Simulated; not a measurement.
Crystals of one structure type (CsCl type), relaxed and computed with plane-wave PAW PBE.

```
crystal  a (Å)  ΔH_f (eV/atom)  B₀ by P(V) fit (GPa)                               spin order and moments (μB)
-------  -----  --------------  --------------------  --------------------------------------------------------
SiGe     3.242            0.51                  73.1                                        not spin-polarised
CoGe     2.930           -0.02                   154  ferromagnetic; net 0.41 per atom; largest site about 0.8
NiGe     2.977           -0.06                   132                                          moments vanished
GeMo     3.126            0.13                   185                                        not spin-polarised
GeRh     3.076           -0.29                   173                                        not spin-polarised
GePd     3.175           -0.25                   117                                        not spin-polarised
HfGe       ___             ___                   ___                                        not spin-polarised
GeW      3.136            0.41                   208                                        not spin-polarised
```

Question: What belongs in the gaps?

Answer: 
- HfGe, a (Å): 3.352
- HfGe, ΔH_f (eV/atom): -0.26
- HfGe, B₀ by P(V) fit (GPa): 116

Spin orders computed, not proven ground states: CoGe, CsCl type ferromagnetic. Constructed cells (a structure type filled with these elements, in neither database checked): SiGe, CsCl type; CoGe, CsCl type; NiGe, CsCl type; GeMo, CsCl type; GeRh, CsCl type; GePd, CsCl type; HfGe, CsCl type; GeW, CsCl type. Began spin-polarised and lost the moments: NiGe, CsCl type. Unstable at this level: SiGe, CsCl type. All cells were relaxed under the symmetry of their starts (and spin orders); stability against distortions was not tested throughout. Rows with no word on spin ran without spin polarisation. Scalar-relativistic: spin–orbit coupling is off unless named, which matters more the heavier the elements.

Potentials: the later of the program's two PAW sets.

Formation energies count from the lowest solids of the elements computed at the same level, not from gases.
